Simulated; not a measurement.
TaS2 (CdI2 type)

```
TaS2
1.0
    3.32937     0.00000     0.00000
   -1.66469     2.88332     0.00000
    0.00000     0.00000     5.78619
Ta S
1 2
Direct
  0.00000   0.00000   0.00000
  0.33333   0.66667   0.26690
  0.66667   0.33333   0.73310
```

Scan: atom 3 (S, nearest neighbour Ta at 2.466 Å; its periodic images, 3.3 Å or more away, move with it) is displaced along Cartesian z, direction (0.000, 0.000, 1.000) in Cartesian axes, by s. The other atoms stay.

Level of theory: PBE-D3(BJ) (plane waves to 420 eV, PAW, scalar-relativistic). k mesh 13×13×7 (Γ-centred), Fermi-Dirac smearing 0.05 eV. Energies are smeared free energies. With partly filled bands, energies and forces of such displacements shift with the k mesh and the smearing. Spin-orbit coupling is left out, though Ta is heavy. TaS2 is run without spin polarisation. TaS2 was relaxed with its symmetry unable to fall. The PAW data are the program's earlier set. The zero of ΔE is the undisplaced structure. The last digit holds for this mesh only.

```
s (Å)   ΔE (meV/cell)
------  -------------
-0.490         1288.1
-0.392          884.0
-0.294          530.6
-0.196          250.0
-0.098           65.6
0.000             0.0
0.098            72.4
0.196           298.9
0.294           692.2
0.392          1259.0
0.490        withheld
```

Problem. Fit a polynomial form (powers 2, 3, 4) to the given rows and predict ΔE at s = 0.490.

Solution. Least squares on the 10 given rows: ΔE = (7161)·s² + (3110)·s³ + (-1153)·s⁴, in meV/cell with s in Å; root-mean-square residual 1.42 meV/cell. At 0.490 the fit gives 2018.8 meV/cell; the calculation gives 1994.5 meV/cell, so the extrapolation is off by 24.3 (+1.2 %). The quadratic term alone would give 1719.4 meV/cell.

(A displaced cell: forces are minus the slopes of the energy, force constants its curvatures, and phonons follow from these.)
